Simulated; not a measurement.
TiH₂ in space group I4/mmm (No. 139; H on 4d, Ti on 2a) at seven volumes, PBE (plane waves, PAW), shape and atoms relaxed at each. One row is withheld.

```json
[
 {"V (Å³/atom)": "6.540", "P (GPa)": "15.67"},
 {"V (Å³/atom)": "6.756", "P (GPa)": "9.67"},
 {"V (Å³/atom)": "6.972", "P (GPa)": "4.48"},
 {"V (Å³/atom)": "7.187", "P (GPa)": "0.00"},
 {"V (Å³/atom)": "7.403", "P (GPa)": "-3.89"},
 {"V (Å³/atom)": "7.619", "P (GPa)": "-7.25"},
 {"V (Å³/atom)": "7.834", "P (GPa)": "?"}
]
```

Task: Fit the shown pressures and predict the withheld one.

Result: P = (3/2)B₀(x^(7/2) − x^(5/2))[1 + (3/4)(B′ − 4)(x − 1)] with x = (V₀/V)^(2/3). Least squares on the six rows gives V₀ = 7.187 Å³/atom, B₀ = 139 GPa, B′ = 3.79. At V = 7.834, x = 0.9442 and P = -10.17 GPa. The run itself gave -10.16 GPa.

The workflow started from an entry of the Crystallography Open Database (COD), which files this formula under 2 space groups. Its standing as an ambient phase is unchecked. Symmetry was held in the PBE relaxation; whether a distortion lowers the energy is not shown. The run is not spin-polarised.

Potentials: the later of the program's two PAW sets.
